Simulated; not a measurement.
Given:

CuI:
```
CELL_PARAMETERS angstrom
      0.00000     3.01145     3.01145
      3.01145     0.00000     3.01145
      3.01145     3.01145     0.00000
ATOMIC_POSITIONS crystal
  I  0.75000 0.75000 0.75000
  Cu 0.00000 0.00000 0.00000
```

This is the r²SCAN-relaxed structure.

Q: All from r²SCAN (plane waves, PAW), unless another level is named. Predict the Bader charges.

A: I -0.38, Cu +0.38 e.

Space group F-43m (zinc blende). Symmetry was held in the r²SCAN relaxation. No spin polarisation was allowed. Scalar-relativistic: spin–orbit coupling is off unless named, which matters more the heavier the elements.

Potentials: the later of the program's two PAW sets.
